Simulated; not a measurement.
Tm₂Te₃ and its competing phases

Computed with an electronic-structure code, DFT PBE, scalar-relativistic, plane waves, PAW, and for the lanthanide a 4f-in-core norm-conserving potential. No spin polarisation.

Formation energies are uncorrected and refer to the elements' standard structures at the same level.

All energies are static (0 K, no zero-point motion). No dispersion correction is applied, so the spacing and binding between layers, chains or molecules are poorly described (R-3m), and this can change margins and order among such cells. These runs have no spin–orbit coupling, which can matter for Te. The reference form of Te is held partly by dispersion forces, which this level lacks.

The competitors are the elements and 3 reference phases of this chemical system (from databases or known types: Tm2Te3, TmTe, TmTe3), relaxed at the same level; other known phases may be missing.

The candidate was reached from: In2Te3 type (R-3m).

```cif
data_structure
_symmetry_space_group_name_H-M 'R-3m:H'
_symmetry_Int_Tables_number 166
_cell_length_a 4.3282
_cell_length_b 4.3282
_cell_length_c 33.0345
_cell_angle_alpha 90.000
_cell_angle_beta 90.000
_cell_angle_gamma 120.000
_cell_volume 535.94
loop_
_atom_site_label
_atom_site_type_symbol
_atom_site_symmetry_multiplicity
_atom_site_Wyckoff_symbol
_atom_site_fract_x
_atom_site_fract_y
_atom_site_fract_z
_atom_site_occupancy
Tm1 Tm 6 c 0.33333 0.66667 0.27305 1
Te1 Te 6 c 0.00000 0.00000 0.22574 1
Te2 Te 3 a 0.00000 0.00000 0.00000 1
```

Q: Where does it stand against these competitors?

A: Not the lowest form: another structure of the same formula lies lower. Its formation energy is -1.324 eV/atom. The lowest competing phase at this composition is this:

```json
{"phase": "Tm2Te3", "space group": "Fddd (No. 70)", "source": "Materials Project", "share of atoms": "1.0000", "ΔE_f (eV/atom)": "-1.387"}
```

The candidate lies 63 meV/atom above this phase. The candidate matches no cell in the subsets of the Crystallography Open Database and the Materials Project at hand. It is metastable at best. Phonons aren't part of this comparison. It has the tetradymite type.

The lanthanide is trivalent by construction, without f bands, f moments or other valences. The reference runs of the other elements, and any phases without the lanthanide, used 420 eV, which shifts energies against them by under 10 meV/atom. The lanthanide's reference is the lowest of its hcp, dhcp and fcc cells.
